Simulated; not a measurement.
Values for one crystal, relaxed and computed with an electronic-structure code at the HSE06 level (PAW); other levels are named.

- Volume per atom: 13.09 Å³
- Band gap: 6.65 eV (smallest direct gap 6.65 eV)
- Bulk modulus (Birch–Murnaghan fit): 136 GPa
- Conduction-band minimum: off the standard path, at k = (-0.021, 0.318, -0.354)
- Valence-band maximum: off the standard path, at k = (-0.036, 0.292, -0.370)
- Pressure derivative B′: 5.8

### Question
Which of these materials gives this?
A) BaF2, fluorite
B) MgO, CsCl type
C) YOF, R-3m (Y on 6c, O on 6c, F on 6c)
D) CaO, rock salt

### Answer
C, YOF, R-3m (Y on 6c, O on 6c, F on 6c)

The workflow started from a Materials Project entry (that database holds measured and hypothetical structures alike); the Crystallography Open Database files this formula in space group No. 166, but the cells were not matched. Its standing as an ambient phase is unchecked. The cell was relaxed with HSE06 under the symmetry of its start; its stability against distortions is not shown here. No spin polarisation was allowed. The hybrid was solved on a coarse mesh, the path and, where they were found, the r²SCAN edge points; its band edges are the extreme levels among these. Spin–orbit coupling is left out wherever it is not named.

Potentials: the later of the program's two PAW sets.
